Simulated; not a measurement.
**(Sb,As) mixing in the structure of Sb**

Computed with an electronic-structure code, DFT PBE+D3(BJ), scalar-relativistic, plane waves, PAW. Run with 420 eV cutoff, 8×12×12 k-mesh, Gaussian smearing of 0.10 eV, no spin polarisation.

The relaxed crystal:

```xyz
6
Lattice="0.0000 0.0000 -5.4657 -4.9803 -2.8754 0.0000 0.0000 5.7507 0.0000" Properties=species:S:1:pos:R:3 pbc="T T T"
Sb   -3.3202    1.9169   -4.0993
Sb    0.0000    1.9169   -4.0993
Sb   -1.6601    4.7923   -4.0993
Sb   -1.6601    0.9585   -1.3664
Sb   -3.3202   -1.9169   -1.3664
Sb    0.0000    3.8338   -1.3664
```

As takes some of the 6 Sb sites (atoms counted from 1 in the order above); cell and atoms are relaxed within the symmetry of each ordered start. The mixing energy is per mixed site over the two end members in this structure and cell, which needn't be the stable phases, so a gain doesn't show that the mixture is stable. These are small ordered cells, not random alloys.

Question: Give the relaxed cell with As on sites 4 5 6.

Answer:
```xyz
6
Lattice="0.0000 0.0000 -4.9922 -4.8166 -2.7809 0.0000 0.0000 5.5617 0.0000" Properties=species:S:1:pos:R:3 pbc="T T T"
Sb   -3.2111    1.8539   -3.7441
Sb    0.0000    1.8539   -3.7441
Sb   -1.6055    4.6348   -3.7441
As   -1.6055    0.9270   -1.2480
As   -3.2111   -1.8539   -1.2480
As    0.0000    3.7078   -1.2480
```
Mixing energy 44.7 meV/site, space group P-6m2 (187).

Cost: 5 runs of about 14 core-minutes in all, on Intel Xeon 6975P-C (Granite Rapids) (shared hosts).